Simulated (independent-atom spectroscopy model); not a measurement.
## X-ray reflectivity of MoSe₂ / Be / CaF₂ / SiO₂

Simulated: specular X-ray reflectivity by Parratt recursion with Névot-Croce roughness and Henke factors; no beam divergence or background; θ is the grazing angle of incidence, not 2θ. Photon energy 8047.8 eV; layers from the top.

```tsv
layer	density (g/cm³)	thickness (nm)	roughness of its top (nm)
MoSe₂	6.71	3.07	0.91
Be	1.83	28.3	0.81
CaF₂	2.92	26.4	0.9
SiO₂	2.2	substrate	0.87
```

| θ (°) | log₁₀ R |
| --- | --- |
| 0.07 | -0.01 |
| 0.09 | -0.01 |
| 0.11 | -0.02 |
| 0.13 | -0.02 |
| 0.15 | -0.03 |
| 0.17 | -0.03 |
| 0.19 | -0.05 |
| 0.21 | -0.36 |
| 0.23 | -0.08 |
| 0.25 | -0.22 |
| 0.27 | -1.72 |
| 0.29 | -0.81 |
| 0.31 | -0.84 |
| 0.33 | -0.72 |
| 0.35 | -0.84 |
| 0.37 | -1.25 |
| 0.39 | -1.31 |
| 0.41 | -1.24 |
| 0.43 | -1.28 |
| 0.45 | -1.23 |
| 0.47 | -1.25 |
| 0.49 | -1.47 |
| 0.51 | -1.71 |
| 0.53 | -1.67 |
| 0.55 | -1.65 |
| 0.57 | -1.70 |
| 0.59 | -1.69 |
| 0.61 | -1.73 |
| 0.63 | -1.91 |
| 0.65 | -2.13 |
| 0.67 | -2.12 |
| 0.69 | -2.07 |
| 0.71 | -2.13 |
| 0.73 | -2.18 |
| 0.75 | -2.20 |
| 0.77 | -2.34 |
| 0.79 | -2.57 |
| 0.81 | -2.63 |
| 0.83 | -2.55 |
| 0.85 | -2.58 |
| 0.87 | -2.67 |
| 0.89 | -2.73 |
| 0.91 | -2.82 |
| 0.93 | -3.03 |
| 0.95 | -3.20 |
| 0.97 | -3.13 |
| 0.99 | -3.09 |
| 1.01 | -3.19 |
| 1.03 | -3.32 |
| 1.05 | -3.40 |

The reflectivity stays below one half from 0.27° on. Away from its ends the grid shows 9 minima deeper than 0.02 in log₁₀ R, and log₁₀ R is -3.4 at 1.05°. Above the critical angle this step would barely resolve the fastest fringes.
